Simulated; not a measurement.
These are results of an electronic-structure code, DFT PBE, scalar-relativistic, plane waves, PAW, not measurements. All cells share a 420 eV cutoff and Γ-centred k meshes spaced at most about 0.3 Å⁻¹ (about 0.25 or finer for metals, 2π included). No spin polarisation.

Formation energies are uncorrected and refer to the elements' standard structures at the same level.

All energies are static (0 K, no zero-point motion). The k mesh leaves some 4 meV/atom of noise in the energy of each metallic cell. Spin–orbit coupling, which can matter for W, is left out.

The competitors are the elements and 1 reference phase of this chemical system (from databases or known types: MoW), relaxed at the same level; other known phases may be missing.

**Question.** Suggest a crystal containing Mo and W that lies within 0.1 eV/atom of the hull of database phases or under it, and is metallic.

**Answer.** Mo2W3, space group R-3m (No. 166), at 0.000 eV/atom against the elements, with no gap on its mesh. Around Mo lie 5 W at 2.75 Å, 3 Mo at 2.75 Å and 6 W at 3.17–3.18 Å; around W on a site of symmetry 3m lie 4 W at 2.75 Å, 4 Mo at 2.75 Å, 3 Mo at 3.17 Å and 3 W at 3.17 Å; W on a site of symmetry -3m has 2 Mo at 2.75 Å, 6 W at 2.75 Å and 6 Mo at 3.18 Å.

```
CELL_PARAMETERS angstrom
2.24475 1.29601 4.58226
-2.24475 1.29601 4.58226
0.00000 -2.59202 4.58226
ATOMIC_POSITIONS crystal
Mo 0.80008 0.80008 0.80008
Mo 0.19992 0.19992 0.19992
W 0.40001 0.40001 0.40001
W 0.00000 0.00000 0.00000
W 0.59999 0.59999 0.59999
```

The lowest competing mixture:

```csv
phase,space group,source,share of atoms,ΔE_f (eV/atom)
W,-,element,0.2000,0.000
MoW,Cmmm (No. 65),Materials Project,0.8000,-0.002
```

The candidate lies level with it within the noise. The candidate matches no cell in the subsets of the Crystallography Open Database and the Materials Project at hand. Checks: no imaginary mode at Γ (other wave vectors untested). The answer needn't be unique; the calculation gave this one.
